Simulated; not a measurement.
MnN (zinc blende, F-43m) at seven volumes, plane-wave PAW HSE06, scaled uniformly. One row is withheld.

```
V (Å³/atom)  P (GPa)  gap on the k-mesh (eV)
-----------  -------  ----------------------
8.546          31.09                    0.70
8.828          18.93                    0.59
9.109           8.66                    0.49
9.391           0.00                    0.40
9.673          -7.28                    0.31
9.955         -13.37                    0.23
10.236             ?                       ?
```

Problem. Fit the shown pressures and predict the withheld one.

Solution. Third-order Birch–Murnaghan: P = (3/2)B₀(x^(7/2) − x^(5/2))[1 + (3/4)(B′ − 4)(x − 1)] with x = (V₀/V)^(2/3). Least squares on the six rows gives V₀ = 9.392 Å³/atom, B₀ = 263.7 GPa, B′ = 4.72. At V = 10.236, x = 0.9442 and P = -18.53 GPa. The run itself gave -18.44 GPa.

Problem. Do the same for the gap.

Solution. A parabola in y = ln(V/V₀) gives E_g = 0.40 + (-3.0)y + (2)y² eV; at y = 0.0861 that is 0.16 eV. The run gave 0.15 eV.

The first step of the workflow began from a Materials Project structure, measured or hypothetical; the Crystallography Open Database copy checked does not list it. Its standing as an ambient phase is unchecked. Symmetry was held in the HSE06 relaxation; its stability against distortions is not shown here. The run is not spin-polarised: the volumes, pressures and gaps are those of a non-magnetic state. Magnetic states, which are common in manganese compounds and may well lie lower under HSE06, were not tried, and they could change the gap, the equilibrium volume and the stiffness.

Potentials: the later of the program's two PAW sets.
